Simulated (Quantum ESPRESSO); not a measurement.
# Electric field gradients in CaC2 (changed cell)

```
CELL_PARAMETERS angstrom
     -1.87593     2.41883     2.73373
      1.87593    -2.41883     2.73373
      1.87593     2.41883    -2.73373
ATOMIC_POSITIONS crystal
  Ca 0.00000 0.00000 0.00000
  C  0.37010 0.50000 0.87010
  C  0.62990 0.50000 0.12990
```
The cell was made here from a computed Materials Project entry: strained by +2 % along the third axis of the standard frame and by -1 % across it, atoms relaxed (PBE without dispersion, pw.x of a modified build of Quantum ESPRESSO, symmetry kept). The parent is CaC2 in Immm; whether this form has been observed was not checked. Stability against distortions was not tested.

Convention: |Vzz| is the largest principal value, η_Q = (Vxx − Vyy)/Vzz, |C_Q| = |eQVzz/h|. Cores are frozen. Against all-electron runs on small test molecules, this scheme's |Vzz| missed by +9 % on C. Ca had no test against all-electron runs.

Quadrupole moments taken as inputs (sizes, barn, from the tables of PySCF and pymatgen): ⁴³Ca 0.0408.

Task: What do the calculations give at each independent site (field gradients by PBE PAW (JTH datasets; density from pw.x of Quantum ESPRESSO, gradients reconstructed from it by a script), 20 Ha, k-mesh 7×7×7 through Γ)?

Result: 
```
site            site symmetry  Vzz (a.u.)   η_Q  ∣C_Q∣ (MHz)
--------------  -------------  ----------  ----  -----------
Ca (atom 1)               mmm      -0.220  0.52  2.11 (⁴³Ca)
C (atoms 2, 3)            m2m      -0.746  0.05            –
```
